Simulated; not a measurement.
Crystals of one structure type (NiAs type), relaxed and computed with plane-wave PAW PBE.

| crystal | a (Å) | V (Å³/atom) | ΔH_f (eV/atom) |
|---|---|---|---|
| SiGe | 3.675 | 18.39 | 0.40 |
| GeS | 3.777 | 20.70 | -0.13 |
| YGe | 3.903 | 25.95 | -0.57 |
| GeMo | ? | ? | ? |
| GePd | 3.710 | 17.31 | -0.36 |
| SnGe | 3.973 | 24.72 | 0.20 |
| TaGe | 3.679 | 18.64 | -0.01 |
| GeW | 3.192 | 16.09 | 0.24 |

Problem. Fill in the missing entries.

Solution. 
- GeMo, a (Å): 3.199
- GeMo, V (Å³/atom): 16.06
- GeMo, ΔH_f (eV/atom): -0.05

Constructed cells (a structure type filled with these elements, in neither database checked): SiGe, NiAs type; GeS, NiAs type; YGe, NiAs type; GeMo, NiAs type; GePd, NiAs type; SnGe, NiAs type; TaGe, NiAs type; GeW, NiAs type. All cells were relaxed under the symmetry of their starts (and spin orders); stability against distortions was not tested throughout. Rows with no word on spin ran without spin polarisation. Spin–orbit coupling is left out wherever it is not named.

Potentials: the later of the program's two PAW sets.

Formation energies count from the lowest solids of the elements computed at the same level, not from gases.
